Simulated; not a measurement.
Input file for the program:

Input:
```yaml
crystal:
  lattice:
    - [-1.65, 1.65, 1.65]
    - [1.65, -1.65, 1.65]
    - [1.65, 1.65, -1.65]
  atoms:
    - { symbol: Nb, position: [0.0, 0.0, 0.0] }
kpoints:
  mp_grid: { grid: [14, 14, 14] }
hamiltonian:
  xc: r2scan
  pseudopotentials: { paw: { folder: ./paw }, kind: paw }
scf:
  occupations: { method: gaussian, width: 0.1 }
relax:
  f_tol: 0.02
  max_steps: 150
  cell: {}
output: { eigenvalues: true }
```

Output (shortened):

```
Pseudopotential: Nb, paw, valence charge 13
Functional definition: r2SCAN
Crystal: 1 atoms, lattice volume = 17.968 Å³
Basis set: ecut = 500 eV, 459 PW (Γ), exchange–correlation on 96×96×96 points (64 copies of the dense FFT grid, shifted against one another)
Bands: 11, of which v1, the nominal top of the filled ones, is band 7 counted from 1 (6 counted from 0)
Symmetry: 48 space group operations
Space group: Im-3m (ITA 229), of the structure as read, at distance tolerance 2.6e-5 Å
k-points: 104 of 2744
SCF iter   1: F=—  HF=-4563.997515 eV  |F-HF|=—  |Δ(HF+E_count)|=         —  Δρ=7.72e-2  dr2=1.25e0  dr2_τ=1.80e-2  ethr=3.10e-3  ⟨swp⟩=5.0  Hψ=6548  notcnv=0
preconditioner: auto → none
SCF iter   2: F=—  HF=-4563.636442 eV  |F-HF|=—  |Δ(HF+E_count)|=   3.61e-1  Δρ=2.54e-2  dr2=6.13e-2  dr2_τ=3.86e-2  ethr=3.10e-3  ⟨swp⟩=2.1  Hψ=2985  notcnv=0  defer=36
SCF iter   3: F=—  HF=-4563.652414 eV  |F-HF|=—  |Δ(HF+E_count)|=   1.60e-2  Δρ=1.02e-2  dr2=7.01e-3  dr2_τ=8.45e-4  ethr=4.72e-4  ⟨swp⟩=3.0  Hψ=2031  notcnv=0  defer=36
SCF iter   4: F=—  HF=-4563.656385 eV  |F-HF|=—  |Δ(HF+E_count)|=   3.97e-3  Δρ=7.55e-4  dr2=3.73e-5  dr2_τ=7.58e-6  ethr=5.39e-5  ⟨swp⟩=2.0  Hψ=1779  notcnv=0  defer=36
SCF iter   5: F=—  HF=-4563.656433 eV  |F-HF|=—  |Δ(HF+E_count)|=   4.79e-5  Δρ=1.10e-4  dr2=1.25e-6  dr2_τ=3.43e-7  ethr=2.87e-7  ⟨swp⟩=2.3  Hψ=1721  notcnv=0  defer=36
SCF iter   6: F=-4563.656433 eV  HF=-4563.656433 eV  |F-HF|=6.47e-9  |Δ(HF+E_count)|=   2.03e-7  Δρ=1.34e-5  dr2=1.56e-8  dr2_τ=1.62e-9  ethr=7.69e-10  ⟨swp⟩=7.5  Hψ=5833  notcnv=0
SCF 1 converged in 6 iterations: F = -4563.656433 eV  dr2 = 1.56e-8
relax step   1: F+E_penalty+E_count = -4563.65643268 eV  Δ(F+E_penalty+E_count) = +0.000e0 eV  max|allowed force component| = 0.000e0 eV/Å  Δτ_max = 0.0000 Å  P = +1.006 GPa  Ω = 17.968 Å³  (6 SCF iters, dr2 threshold 1.00e-7 eV, accepted)
Crystal: 1 atoms, lattice volume = 18.325 Å³
iter 1 solved again at ethr=1.82e-7 eV; its pass at ethr=3.10e-3 eV (dr2=2.36e-5 eV) is discarded
SCF iter   1: F=—  HF=-4563.645960 eV  |F-HF|=—  |Δ(HF+E_count)|=         —  Δρ=4.43e-4  dr2=2.22e-5  dr2_τ=4.70e-3  ethr=1.82e-7  ⟨swp⟩=2.6  Hψ=8811  notcnv=0
preconditioner: auto → none
SCF iter   2: F=—  HF=-4563.654732 eV  |F-HF|=—  |Δ(HF+E_count)|=   8.77e-3  Δρ=5.03e-4  dr2=1.91e-5  dr2_τ=2.47e-6  ethr=1.70e-7  ⟨swp⟩=2.5  Hψ=2019  notcnv=0
SCF iter   3: F=—  HF=-4563.654760 eV  |F-HF|=—  |Δ(HF+E_count)|=   2.76e-5  Δρ=2.21e-4  dr2=3.41e-6  dr2_τ=8.35e-7  ethr=1.47e-7  ⟨swp⟩=2.7  Hψ=1736  notcnv=0
SCF iter   4: F=—  HF=-4563.654766 eV  |F-HF|=—  |Δ(HF+E_count)|=   6.17e-6  Δρ=9.73e-5  dr2=8.51e-7  dr2_τ=1.92e-7  ethr=2.62e-8  ⟨swp⟩=2.0  Hψ=1636  notcnv=0
SCF iter   5: F=-4563.654767 eV  HF=-4563.654767 eV  |F-HF|=5.88e-8  |Δ(HF+E_count)|=   5.58e-7  Δρ=2.35e-5  dr2=4.42e-8  dr2_τ=5.47e-9  ethr=7.69e-10  ⟨swp⟩=2.2  Hψ=4093  notcnv=0
SCF 2 converged in 5 iterations: F = -4563.654767 eV  dr2 = 4.42e-8
relax step   2: F+E_penalty+E_count = -4563.65476665 eV  Δ(F+E_penalty+E_count) = +1.666e-3 eV  max|allowed force component| = 0.000e0 eV/Å  Δτ_max = 0.0000 Å  P = -2.298 GPa  Ω = 18.325 Å³  energy of the carried Pulay correction = -1.843e-4 eV  (5 SCF iters, …
Crystal: 1 atoms, lattice volume = 18.076 Å³
iter 1 solved again at ethr=8.70e-8 eV; its pass at ethr=3.10e-3 eV (dr2=1.13e-5 eV) is discarded
SCF iter   1: F=—  HF=-4563.652651 eV  |F-HF|=—  |Δ(HF+E_count)|=         —  Δρ=3.10e-4  dr2=1.18e-5  dr2_τ=2.25e-3  ethr=8.70e-8  ⟨swp⟩=2.8  Hψ=8901  notcnv=0
preconditioner: auto → none
SCF iter   2: F=—  HF=-4563.656690 eV  |F-HF|=—  |Δ(HF+E_count)|=   4.04e-3  Δρ=3.18e-4  dr2=6.94e-6  dr2_τ=1.22e-6  ethr=8.70e-8  ⟨swp⟩=2.3  Hψ=1926  notcnv=0
SCF iter   3: F=—  HF=-4563.656704 eV  |F-HF|=—  |Δ(HF+E_count)|=   1.39e-5  Δρ=1.46e-4  dr2=1.39e-6  dr2_τ=3.46e-7  ethr=5.34e-8  ⟨swp⟩=3.0  Hψ=1854  notcnv=0
SCF iter   4: F=—  HF=-4563.656708 eV  |F-HF|=—  |Δ(HF+E_count)|=   3.50e-6  Δρ=4.32e-5  dr2=1.51e-7  dr2_τ=3.90e-8  ethr=1.07e-8  ⟨swp⟩=2.0  Hψ=1652  notcnv=0
SCF iter   5: F=—  HF=-4563.656708 eV  |F-HF|=—  |Δ(HF+E_count)|=   1.47e-7  Δρ=1.06e-5  dr2=8.80e-9  dr2_τ=1.28e-9  ethr=1.16e-9  ⟨swp⟩=3.0  Hψ=1826  notcnv=0
SCF iter   6: F=—  HF=-4563.656708 eV  |F-HF|=—  |Δ(HF+E_count)|=   1.44e-8  Δρ=3.79e-6  dr2=1.18e-9  dr2_τ=1.68e-10  ethr=6.77e-11  ⟨swp⟩=3.0  Hψ=1840  notcnv=0
SCF iter   7: F=—  HF=-4563.656708 eV  |F-HF|=—  |Δ(HF+E_count)|=   1.52e-9  Δρ=1.95e-6  dr2=3.20e-10  dr2_τ=4.37e-11  ethr=9.09e-12  ⟨swp⟩=2.6  Hψ=1731  notcnv=0
SCF iter   8: F=—  HF=-4563.656708 eV  |F-HF|=—  |Δ(HF+E_count)|=  4.73e-10  Δρ=6.78e-7  dr2=3.87e-11  dr2_τ=5.05e-12  ethr=2.46e-12  ⟨swp⟩=3.0  Hψ=1847  notcnv=0
SCF iter   9: F=-4563.656708 eV  HF=-4563.656708 eV  |F-HF|=1.82e-12  |Δ(HF+E_count)|=  6.37e-11  Δρ=9.41e-8  dr2=7.50e-13  dr2_τ=9.45e-14  ethr=1.00e-12  ⟨swp⟩=5.0  Hψ=3849  notcnv=0
SCF 3 converged in 9 iterations: F = -4563.656708 eV  dr2 = 7.50e-13
relax step   3: F+E_penalty+E_count = -4563.65670803 eV  Δ(F+E_penalty+E_count) = -2.754e-4 eV  max|allowed force component| = 0.000e0 eV/Å  Δτ_max = 0.0000 Å  P = -0.012 GPa  Ω = 18.076 Å³  energy of the carried Pulay correction = -5.576e-5 eV  (9 SCF iters, accepted)
Crystal: 1 atoms, lattice volume = 18.076 Å³
iter 1 solved again at ethr=6.28e-9 eV; its pass at ethr=3.10e-3 eV (dr2=8.16e-7 eV) is discarded
SCF iter   1: F=—  HF=-4563.656757 eV  |F-HF|=—  |Δ(HF+E_count)|=         —  Δρ=1.53e-5  dr2=4.48e-9  dr2_τ=5.14e-8  ethr=6.28e-9  ⟨swp⟩=3.5  Hψ=10476  notcnv=0
preconditioner: auto → none
SCF iter   2: F=—  HF=-4563.656757 eV  |F-HF|=—  |Δ(HF+E_count)|=   9.39e-9  Δρ=7.57e-6  dr2=1.09e-9  dr2_τ=1.54e-9  ethr=3.45e-11  ⟨swp⟩=2.7  Hψ=1831  notcnv=0
SCF iter   3: F=—  HF=-4563.656757 eV  |F-HF|=—  |Δ(HF+E_count)|=   1.74e-9  Δρ=5.36e-7  dr2=4.29e-11  dr2_τ=8.09e-12  ethr=8.35e-12  ⟨swp⟩=2.5  Hψ=1833  notcnv=0
SCF iter   4: F=-4563.656757 eV  HF=-4563.656757 eV  |F-HF|=0.00e0  |Δ(HF+E_count)|=  1.82e-12  Δρ=1.89e-7  dr2=2.14e-12  dr2_τ=7.76e-13  ethr=1.00e-12  ⟨swp⟩=5.0  Hψ=3845  notcnv=0
SCF 4 converged in 4 iterations: F = -4563.656757 eV  dr2 = 2.14e-12
relax step   4: F+E_penalty+E_count = -4563.65675737 eV  Δ(F+E_penalty+E_count) = -4.934e-5 eV  max|allowed force component| = 0.000e0 eV/Å  Δτ_max = 0.0000 Å  P = -0.011 GPa  Ω = 18.076 Å³  stress off target by 1.09e-2 GPa  SCF on the basis re-selected at …
basis re-selected at this cell: Δ(F+E_penalty+E_count) = -4.934e-5 eV, ΔP = +0.001 GPa vs the last step
SCF converged after 4 iterations
Stability not checked: this state was not tested for a lower state beside it, because too few of the mixer's solves of this state at the end of the SCF gave a …
Free energy (F): -4563.656757 eV
Harris-Foulkes:  -4563.656757 eV  (|F-HF|=0.00e0)
Internal energy: -4563.648283 eV  (E = F + TS)
E sigma→0 (E₀):  -4563.652520 eV
Entropy (-TS):   -0.008475 eV (-8.475 meV/atom)
Fermi energy:    17.681136 eV
--- Per-component energies (eV) ---
  E_band       = -79.218313
  E_kinetic    = 372.417414
  E_local      = -646.529425  (includes V_loc(G=0)·N_el)
  E_nonlocal   = 94.636909
  E_hartree    = 214.125530
  E_xc         = -159.430686
  E_vxc        = -222.174442  (∫ρ·V_xc dr)
  E_paw        = -3099.479537  (= ΣΔE_a)
  E_vpaw       = -119.895996  (= ΣTr[D̂ρ^β])
  E_aug_tail   = 0.000023  (compensation charges beyond the density's cutoff)
  E_vtau       = 14.076109  (kinetic-family band-sum trace: ∫τ·v_τ [+ j·A + Jᵃ·Aᵃ] dr)
  E_ewald      = -1339.196081
  E_core_change = -0.192430  (= ΣΔE_core)
  E_smearing   = -0.008475  (= −TS)
  E_closure    = 0.000000  (closes the sum)
  Σ components = -4563.656757   (vs F -4563.656757, Δ=0.00e0)
  [band-id]    e_kinetic+e_local+e_nonlocal+2·e_hartree+e_vxc+e_vpaw+e_augmentation_tail+e_vtau = -79.218347   (vs E_band -79.218313, Δ=-3.39e-5)
--- Forces (eV/Å), atoms counted from 1 ---
  atom   1  Nb     0.00000000     0.00000000     0.00000000
  max |Σ_I F_I| component: 0.0 eV/Å
--- Stress (GPa, compression-positive) ---
       -0.010932       0.000000       0.000000
        0.000000      -0.010932       0.000000
        0.000000       0.000000      -0.010932
  P = ⅓ Tr σ = -0.0109 GPa (-0.109 kbar)
--- Band table (eV; the first three rows and the last of 104) ---
  k-point 0: bands = ["-38.4879", "-13.0297", "-13.0297", "-13.0297", "11.4160", "18.1150", "18.1150", "18.1150", "21.2219", "21.2219", "32.4245"]
  k-point 1: bands = ["-38.4750", "-13.1062", "-13.0527", "-13.0304", "11.6353", "17.9779", "18.0782", "18.3237", "21.0140", "21.2210", "32.6011"]
  k-point 2: bands = ["-38.4387", "-13.3169", "-13.1166", "-13.0322", "12.2438", "17.6179", "17.9131", "18.9365", "20.6643", "21.2365", "32.9587"]
  k-point 103: bands = ["-38.0369", "-14.0019", "-14.0019", "-14.0019", "13.8038", "13.8038", "23.5056", "23.5056", "23.5056", "27.1600", "27.1600"]
--- Relaxed structure (3 steps of the walk, 2 accepted, 1 SCFs on fresh bases) ---
  F+E_penalty+E_count = -4563.65675737 eV   max|allowed force component| = 0.000e0 eV/Å   (the final SCF, on the basis selected at the relaxed cell)
  cell:  # Å, volume = 18.0756 Å³
    - [-1.6532718039499656, 1.6532718039499656, 1.6532718039499656]
    - [1.6532718039499656, -1.6532718039499656, 1.6532718039499656]
    - [1.6532718039499656, 1.6532718039499656, -1.6532718039499656]
  atoms:
    - { symbol: Nb, position: [0.0, 0.0, 0.0] }
```

Cost: very roughly 12 core-seconds on shared cores.

Symmetry was held in the r²SCAN relaxation. The run is not spin-polarised. Spin–orbit coupling is left out wherever it is not named.

Potentials: the earlier of the program's two PAW sets. The files were generated under PBE; for other functionals the program regenerates the frozen cores, and for LDA and PBEsol the local potential too.

The program is a plane-wave DFT code.
